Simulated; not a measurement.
YRu₂Si₂ (space group I4/mmm)

```yaml
crystal:
  lattice:
    - [-2.08902, 2.08902, 4.79698]
    - [2.08902, -2.08902, 4.79698]
    - [2.08902, 2.08902, -4.79698]
  atoms:
    - { symbol: Y, position: [0.00000, 0.00000, 0.00000] }
    - { symbol: Si, position: [0.36832, 0.36832, 0.00000] }
    - { symbol: Si, position: [0.63168, 0.63168, 0.00000] }
    - { symbol: Ru, position: [0.25000, 0.75000, 0.50000] }
    - { symbol: Ru, position: [0.75000, 0.25000, 0.50000] }
```

The volume is varied about the relaxed value V₀ at fixed cell shape. The atoms relax within the cell's symmetry.

Calculation: PBE (plane waves to 420 eV, PAW, scalar-relativistic). k mesh 16×16×16 (Γ-centred), Fermi-Dirac smearing 0.05 eV. The energy includes the smearing's −TS. Stress and pressure are positive under compression. With the shape held, the modulus is that of even scaling; a crystal free to change shape is softer. YRu2Si2 is run without spin polarisation. YRu2Si2 was relaxed with its symmetry unable to fall. The zero of ΔE is the relaxed starting cell. The last digit holds for this mesh only.

| V (Å³/atom) | ΔE (meV/atom) |
|---|---|
| 15.742 | 32.0 |
| 15.943 | 20.0 |
| 16.144 | 11.0 |
| 16.345 | 4.8 |
| 16.546 | 1.2 |
| 16.747 | 0.0 |
| 16.948 | 1.1 |
| 17.149 | 4.4 |
| 17.350 | 9.6 |
| 17.551 | withheld |
| 17.752 | 25.4 |

Fit a third-order Birch-Murnaghan form (E₀, V₀, B₀, B₀′ free) to the given rows and predict ΔE at V = 17.551.

Least squares on the 10 given rows: ΔE = E₀ + (9V₀B₀/16)·y²·[2 + (B₀′ − 4)y], y = (V₀/V)^(2/3) − 1, with V₀ = 16.747 Å³/atom, B₀ = 150.8 GPa (160.2 GPa = 1 eV/Å³; the term in eV is multiplied by 1000), B₀′ = 4.77, E₀ = 0.03 meV/atom; root-mean-square residual 0.02 meV/atom. At 17.551 the fit gives 16.6 meV/atom; the calculation gives 16.6 meV/atom, the same to the digits shown. For the pressure the fit gives -6.3 GPa against the computed -6.3 GPa.

(Under strain, the slope of the energy per volume gives the stress and its curvature an elastic modulus.)
